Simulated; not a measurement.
Input file for the program:

Input:
```yaml
crystal:
  lattice:
    - [5.0414237368, 0.0, 0.0]
    - [0.0, 5.0414237368, 0.0]
    - [0.0, 0.0, 5.0414237368]
  atoms:
    - { symbol: Sr, position: [0.0, 0.5, 0.5] }
    - { symbol: Sr, position: [0.5, 0.0, 0.5] }
    - { symbol: Sr, position: [0.5, 0.5, 0.0] }
    - { symbol: As, position: [0.0, 0.0, 0.0] }
    - { symbol: N, position: [0.5, 0.5, 0.5] }
kpoints:
  mp_grid: { grid: [6, 6, 6] }
hamiltonian:
  xc: pbesol
  pseudopotentials: { kind: paw }
scf:
  occupations: { method: fixed }
dielectric: {}
```

Output (shortened):

```
Pseudopotential: Sr, paw, valence charge 10
Pseudopotential: As, paw, valence charge 15
Pseudopotential: N, paw, valence charge 5
Functional definition: PBEsol
Crystal: 5 atoms, lattice volume = 128.133 Å³
Basis set: ecut = 420 eV, 2517 PW (Γ), exchange–correlation on 72×72×72 points (8 copies of the dense FFT grid, shifted against one another)
Bands: 30, of which v1, the nominal top of the filled ones, is band 25 counted from 1 (24 counted from 0)
Symmetry: 48 space group operations
k-points: 40 of 216 (irreducible under 8 space group operations, time reversal used)
SCF iter   1: F=—  HF=-15672.815547 eV  |F-HF|=—  |Δ(HF+E_count)|=         —  Δρ=6.70e-3  dr2=7.50e-2  ethr=1.77e-3  ⟨swp⟩=5.5  Hψ=4803  notcnv=0  defer=89
preconditioner: auto → Resta (q_TF=auto, 2.332 Å⁻¹)
SCF iter   2: F=—  HF=-15672.804914 eV  |F-HF|=—  |Δ(HF+E_count)|=   1.06e-2  Δρ=3.18e-3  dr2=1.72e-2  ethr=1.50e-4  ⟨swp⟩=2.7  Hψ=1984  notcnv=0  defer=108
SCF iter   3: F=—  HF=-15672.802037 eV  |F-HF|=—  |Δ(HF+E_count)|=   2.88e-3  Δρ=8.37e-4  dr2=1.24e-3  ethr=3.43e-5  ⟨swp⟩=2.3  Hψ=1578  notcnv=0  defer=110
SCF iter   4: F=—  HF=-15672.801904 eV  |F-HF|=—  |Δ(HF+E_count)|=   1.33e-4  Δρ=2.82e-4  dr2=1.11e-4  ethr=2.48e-6  ⟨swp⟩=2.5  Hψ=1754  notcnv=0  defer=110
SCF iter   5: F=—  HF=-15672.801908 eV  |F-HF|=—  |Δ(HF+E_count)|=   3.36e-6  Δρ=9.00e-5  dr2=9.88e-6  ethr=2.21e-7  ⟨swp⟩=2.0  Hψ=2037  notcnv=0  defer=77
SCF iter   6: F=—  HF=-15672.801901 eV  |F-HF|=—  |Δ(HF+E_count)|=   6.44e-6  Δρ=1.93e-5  dr2=4.03e-7  ethr=1.98e-8  ⟨swp⟩=2.8  Hψ=2144  notcnv=0  defer=53
SCF iter   7: F=—  HF=-15672.801909 eV  |F-HF|=—  |Δ(HF+E_count)|=   7.65e-6  Δρ=5.14e-6  dr2=3.01e-8  ethr=8.06e-10  ⟨swp⟩=2.9  Hψ=2118  notcnv=0  defer=46
SCF iter   8: F=—  HF=-15672.801909 eV  |F-HF|=—  |Δ(HF+E_count)|=   1.10e-8  Δρ=9.26e-7  dr2=8.16e-10  ethr=6.02e-11  ⟨swp⟩=2.6  Hψ=1770  notcnv=0  defer=46
SCF iter   9: F=-15672.801909 eV  HF=-15672.801909 eV  |F-HF|=9.09e-12  |Δ(HF+E_count)|=  2.89e-10  Δρ=1.37e-7  dr2=2.27e-11  ethr=1.00e-12  ⟨swp⟩=11.9  Hψ=6183  notcnv=0
SCF 1 converged in 9 iterations: F = -15672.801909 eV  dr2 = 2.27e-11
DFPT response loops at Γ: preconditioner auto → Resta (q_TF=auto, 2.332 Å⁻¹)  ε∞=12.6 (no band partly filled) …
── the response to a field inside a basis, on 8×8×8 k-points: an SCF that follows is theirs, and a resumed run solves both again ──
Crystal: 5 atoms, lattice volume = 128.133 Å³
Bands: 26, of which v1, the nominal top of the filled ones, is band 25 counted from 1 (24 counted from 0)
k-points: 20
SCF iter   1: F=—  HF=-15672.791135 eV  |F-HF|=—  |Δ(HF+E_count)|=         —  Δρ=1.43e-4  dr2=2.17e-5  ethr=1.00e-1
preconditioner: auto → Resta (q_TF=auto, 2.332 Å⁻¹)
SCF iter   2: F=—  HF=-15672.791133 eV  |F-HF|=—  |Δ(HF+E_count)|=   2.73e-6  Δρ=6.87e-5  dr2=4.39e-6  ethr=4.34e-8
SCF iter   3: F=—  HF=-15672.791133 eV  |F-HF|=—  |Δ(HF+E_count)|=   3.15e-7  Δρ=3.88e-5  dr2=1.36e-6  ethr=8.78e-9
SCF iter   4: F=—  HF=-15672.791133 eV  |F-HF|=—  |Δ(HF+E_count)|=   2.92e-8  Δρ=1.17e-5  dr2=2.34e-7  ethr=2.72e-9
SCF iter   5: F=-15672.791133 eV  HF=-15672.791133 eV  |F-HF|=4.50e-9  |Δ(HF+E_count)|=   8.47e-9  Δρ=3.44e-6  dr2=1.41e-8  ethr=4.68e-10
SCF 1 converged in 5 iterations: F = -15672.791133 eV  dr2 = 1.41e-8
DFPT response loops at Γ: preconditioner auto → Resta (q_TF=auto, 2.332 Å⁻¹)  ε∞=11.6 (no band partly filled) …
SCF converged after 9 iterations
Free energy (F): -15672.801909 eV
Harris-Foulkes:  -15672.801909 eV  (|F-HF|=9.09e-12)
Internal energy: -15672.801909 eV  (E = F + TS)
E sigma→0 (E₀):  -15672.801909 eV
Fermi energy:    8.582339 eV
--- Per-component energies (eV) ---
  E_band       = -489.353906
  E_kinetic    = 971.403165
  E_local      = -3987.453999  (includes V_loc(G=0)·N_el)
  E_nonlocal   = -11.880210
  E_hartree    = 1547.125205
  E_xc         = -655.082265
  E_vxc        = -642.396905  (∫ρ·V_xc dr)
  E_paw        = -9848.921679  (= ΣΔE_a)
  E_vpaw       = 86.723518  (= ΣTr[D̂ρ^β])
  E_aug_tail   = 0.000093  (compensation charges beyond the density's cutoff)
  E_ewald      = -3689.389789
  E_core_change = 1.397570  (= ΣΔE_core)
  E_smearing   =  0.000000  (= −TS)
  E_closure    = 0.000000  (closes the sum)
  Σ components = -15672.801909   (vs F -15672.801909, Δ=0.00e0)
  [band-id]    e_kinetic+e_local+e_nonlocal+2·e_hartree+e_vxc+e_vpaw+e_augmentation_tail = -489.353927   (vs E_band -489.353906, Δ=-2.08e-5)
--- Band table (eV; the first three rows and the last of 40) ---
  k-point 0: bands = ["-26.2409", "-26.0882", "-26.0882", "-25.9832", "-25.9832", "-25.9832", "-25.9813", "-25.9813", "-8.6909", "-8.6909", "-8.6909", "-8.2777", "-8.2777", "-8.2777", "-7.8847", "-7.8847", "-7.8847", "-3.4635", "-1.0912", "7.6653", "7.6653", …
  k-point 1: bands = ["-26.2318", "-26.0970", "-26.0879", "-25.9832", "-25.9832", "-25.9832", "-25.9815", "-25.9814", "-8.6682", "-8.6622", "-8.6622", "-8.2886", "-8.2886", "-8.2835", "-7.9838", "-7.9056", "-7.9056", "-3.2939", "-1.0323", "6.8979", "7.5629", …
  k-point 2: bands = ["-26.2084", "-26.1199", "-26.0872", "-25.9832", "-25.9832", "-25.9832", "-25.9820", "-25.9816", "-8.5910", "-8.5910", "-8.5906", "-8.3238", "-8.3238", "-8.2949", "-8.2040", "-7.9478", "-7.9478", "-2.9505", "-0.9095", "6.0501", "7.0599", …
  k-point 39: bands = ["-26.1377", "-26.1377", "-26.1377", "-25.9821", "-25.9821", "-25.9821", "-25.9821", "-25.9821", "-9.3191", "-8.6943", "-8.6943", "-8.6943", "-8.0385", "-8.0385", "-8.0385", "-7.7556", "-7.7556", "-1.7175", "-0.8895", "5.9924", "5.9924", …
--- Dielectric response (ions clamped): 3 representative field directions + reference, inside a basis on a mesh of 512 k-points (Σ response iterations 12) ---
  ε∞ (high-frequency dielectric tensor):
       10.133455     0.000000     0.000000
        0.000000    10.133455     0.000000
        0.000000     0.000000    10.133455
  Born effective charges Z* (e; rows j = field, columns β = displacement):
    site 0:
         2.66071    0.00000    0.00000
         0.00000    2.63250    0.00000
         0.00000    0.00000    2.63250
    site 1:
         2.63250    0.00000    0.00000
         0.00000    2.66071    0.00000
         0.00000    0.00000    2.63250
    site 2:
         2.63250    0.00000    0.00000
         0.00000    2.63250    0.00000
         0.00000    0.00000    2.66071
    site 3:
        -3.38777    0.00000    0.00000
         0.00000   -3.38777    0.00000
         0.00000    0.00000   -3.38777
    site 4:
        -4.53794    0.00000    0.00000
         0.00000   -4.53794    0.00000
         0.00000    0.00000   -4.53794
  Z* charge neutrality: 3.963e-3 e pre-enforcement
  solved inside a basis spanned on kpoints, on 8×8×8 k-points transformed towards the longest dipole: ε∞ is read to err by 5.0e-2, Z* by 4.5e-2 e (field_mesh …
```

Cost: around 110 core-seconds (rough) on shared cores.

Space group Pm-3m (anti-perovskite). The first step of the workflow began from a Materials Project structure, measured or hypothetical; the Crystallography Open Database copy checked does not list it. Whether it is the stable phase at ambient conditions was not checked. The cell was relaxed with PBEsol under the symmetry of its start; whether a distortion lowers the energy is not shown. Scalar-relativistic: spin–orbit coupling is off unless named, which matters more the heavier the elements.

Potentials: the later of the program's two PAW sets.

The program is a plane-wave DFT code.
